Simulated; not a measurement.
According to DFT-PBE+D3(BJ) with PAW potentials, BN in the hexagonal phase (P6_3/mmc; B on 2b, N on 2d) relaxes to a = 2.506 Å, c = 6.657 Å. B has 3 nearest neighbours from 1.45 Å (trigonal planar); N has 3 nearest neighbours from 1.45 Å (trigonal planar). Its formation energy from the elements is -1.24 eV/atom, with no fitted shifts.

The Kohn–Sham gap is 3.63 eV (smallest direct gap 3.64 eV). Electrons at the band edge weigh 0.48, 0.48, 0.79 mₑ (principal values).

The bulk modulus is 27.0 GPa.

The start of the workflow was typed in or built on a structure type. Its sites differ from those of the usual phase in this space group: another stacking or structure type. The PBE+D3(BJ) relaxation kept the symmetry of its start; whether a distortion lowers the energy is not shown. The volume moved by 54 % from the start of the relaxation. The references are the lowest solids computed at this level, not always the standard phases (solids in place of the gases).

Potentials: the later of the program's two PAW sets.
